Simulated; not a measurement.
SiRu in space group P2_13 (No. 198; Si on 4a, Ru on 4a) at seven volumes, plane-wave PAW PBE, shape and atoms relaxed at each. One row is withheld.

```csv
V (Å³/atom),P (GPa)
12.082,25.01
12.480,15.15
12.879,6.85
13.277,0.00
13.675,?
14.074,-10.28
14.472,-14.11
```

Q: Fit the shown pressures and predict the withheld one.

A: Third-order Birch–Murnaghan: P = (3/2)B₀(x^(7/2) − x^(5/2))[1 + (3/4)(B′ − 4)(x − 1)] with x = (V₀/V)^(2/3). Least squares on the six rows gives V₀ = 13.279 Å³/atom, B₀ = 206.2 GPa, B′ = 5.30. At V = 13.675, x = 0.9806 and P = -5.61 GPa. The run itself gave -5.61 GPa.

Symmetry was held in the PBE relaxation. The run is not spin-polarised.

Potentials: the later of the program's two PAW sets.
